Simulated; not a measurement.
LiI (rock salt, Fm-3m) at seven volumes, DFT-r²SCAN with PAW potentials, scaled uniformly. One row is withheld.

```
V (Å³/atom)  P (GPa)  gap on the k-mesh (eV)
-----------  -------  ----------------------
24.801          2.43                    5.02
25.619          1.48                    5.01
26.436          0.68                    5.01
27.254          0.00                    5.01
28.072             ?                       ?
28.889         -1.06                    4.89
29.707         -1.48                    4.78
```

### Question
Fit the shown pressures and predict the withheld one.

### Answer
P = (3/2)B₀(x^(7/2) − x^(5/2))[1 + (3/4)(B′ − 4)(x − 1)] with x = (V₀/V)^(2/3). Least squares on the six rows gives V₀ = 27.255 Å³/atom, B₀ = 20.8 GPa, B′ = 4.50. At V = 28.072, x = 0.9805 and P = -0.57 GPa. The run itself gave -0.58 GPa.

### Question
Do the same for the gap.

### Answer
A parabola in y = ln(V/V₀) gives E_g = 4.99 + (-1.3)y + (-12)y² eV; at y = 0.0295 that is 4.95 eV. The run gave 5.00 eV, so one smooth curve does not hold; the edges may move to other bands or points.

The cell was relaxed with r²SCAN under the symmetry of its start; phonons on a q-mesh show no instability. Spin–orbit coupling is left out wherever it is not named.

Potentials: the later of the program's two PAW sets.
